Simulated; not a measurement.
**YHg, a known structure type with other elements, at an estimated volume**

```yaml
crystal:
  lattice:
    - [3.68922, 0.00000, 0.00000]
    - [0.00000, 3.68922, 0.00000]
    - [0.00000, 0.00000, 3.68922]
  atoms:
    - { symbol: Y, position: [0.00000, 0.00000, 0.00000] }
    - { symbol: Hg, position: [0.50000, 0.50000, 0.50000] }
```

Level: r2SCAN, no spin polarisation; 500 eV; 9×9×9 Γ-centred mesh; fermi-dirac occupations (width 0.1 eV); the program, fixed geometry.

Problem. How is the charge shared?

Solution. Bader charges in e: Y +1.64, Hg -1.64. In the mean Y gives up most and Hg takes most.

Problem. Is the cell too large or too small?

Solution. The pressure is 0.9 GPa (compression positive), so with the atoms held at these fractions the cell would first expand.

Problem. What do density and ELF say about some of the short contacts?

Solution. Y–Hg at 3.19 Å: least valence density 0.15 e/Å³ and ELF 0.12 there. Y–Y at 3.69 Å: least valence density 0.07 e/Å³ and ELF 0.11 there. Hg–Hg at 3.69 Å: least valence density 0.13 e/Å³ and ELF 0.32 there. These are pseudo-fields; inside the PAW spheres they differ from the all-electron ones.

Problem. What happens at the Fermi level?

Solution. It is a metal, with about 1.5 states/eV a cell as the mean within 0.25 eV of the Fermi level, mostly Y d (75 %).

Origin: a known structure type with other elements, at an estimated volume, so it need not be a known compound.

The run behind this (2 atoms in its input) took 18 s of wall time on one thread (processor not recorded). The program was a development build.
